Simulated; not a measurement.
LiNbO3:
```xyz
10
Lattice="2.5911 1.4960 4.5495 -2.5911 1.4960 4.5495 0.0000 -2.9920 4.5495" Properties=species:S:1:pos:R:3 pbc="T T T"
Li     0.0000     0.0000    10.2363
Li     0.0000     0.0000     3.4121
Nb     0.0000     0.0000     0.0000
Nb     0.0000     0.0000     6.8242
O     -0.6239     1.4960     7.9616
O      0.6239    -1.4960     5.6869
O     -0.9836    -1.2883     7.9616
O      0.9836     1.2883     5.6869
O      1.6075    -0.2077     7.9616
O     -1.6075     0.2077     5.6869
```

Relaxed with PBEsol.

### Question
Give the optical modes at the zone centre with their infrared activity from DFPT, plane-wave PAW PBEsol.

### Answer
Transverse frequencies, without the LO–TO term; a row sums one degenerate level.

| ω (cm⁻¹) | degeneracy | IR ((D/Å)²/amu) | activity | symmetry |
|---|---|---|---|---|
| 201i | 1 | 117.05 | IR | A2u |
| 101i | 1 | 0.00 | IR-inactive | A2g |
| 98i | 2 | 177.08 | IR | Eu |
| 67 | 1 | 29.06 | IR | A2u |
| 171 | 2 | 0.00 | IR-inactive | Eg |
| 184 | 2 | 3.17 | IR | Eu |
| 274 | 1 | 0.00 | IR-inactive | A1u |
| 379 | 1 | 0.00 | IR-inactive | A1g |
| 381 | 2 | 47.63 | IR | Eu |
| 405 | 1 | 0.00 | IR-inactive | A2g |
| 408 | 2 | 0.00 | IR-inactive | Eg |
| 417 | 1 | 0.00 | IR-inactive | A1u |
| 421 | 2 | 56.66 | IR | Eu |
| 466 | 1 | 59.79 | IR | A2u |
| 470 | 2 | 0.00 | IR-inactive | Eg |
| 513 | 2 | 60.28 | IR | Eu |
| 560 | 2 | 0.00 | IR-inactive | Eg |
| 872 | 1 | 0.00 | IR-inactive | A2g |

### Question
How high does the top mode go among those that the LO–TO term moves?

### Answer
824 cm⁻¹ for q along x, 824 cm⁻¹ for q along y, 819 cm⁻¹ for q along z.

Space group R-3c. The first step of the workflow began from a Materials Project structure, measured or hypothetical; the Crystallography Open Database files this formula in space group No. 167, but the cells were not matched. It is not the phase usual at ambient conditions (space group No. 161). Symmetry was held in the PBEsol relaxation. At this level the phase is dynamically unstable (imaginary phonons). The run is not spin-polarised.

Potentials: the later of the program's two PAW sets.
